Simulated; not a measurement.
Li (fcc (Cu type)), relaxed with PBEsol (plane waves, PAW): a = 4.3218 Å, b = 4.3218 Å, c = 4.3218 Å, α = 90.00°, β = 90.00°, γ = 90.00°.

```
Property              Value
--------------------  -----
B₀ by P(V) fit (GPa)   13.6
K_Hill (GPa)           13.7
G_Hill (GPa)            5.4
Θ_D (K)                 377
```

Task: The same phase is relaxed and computed with r²SCAN in the same code. What are the cell and these values now?

Result: a = b = c = 4.3751 Å, α = β = γ = 90.00°.

- B₀ by P(V) fit (GPa) = 13.0
- K_Hill (GPa) = 13.0
- G_Hill (GPa) = 5.2
- Θ_D (K) = 371

Not the usual ambient phase: Li, fcc (Cu type). All cells were relaxed under the symmetry of their starts (and spin orders); stability against distortions was not tested throughout.

Potentials: the earlier of the program's two PAW sets. The files were generated under PBE; for other functionals the program regenerates the frozen cores, and for LDA and PBEsol the local potential too.

The program is a plane-wave DFT code.
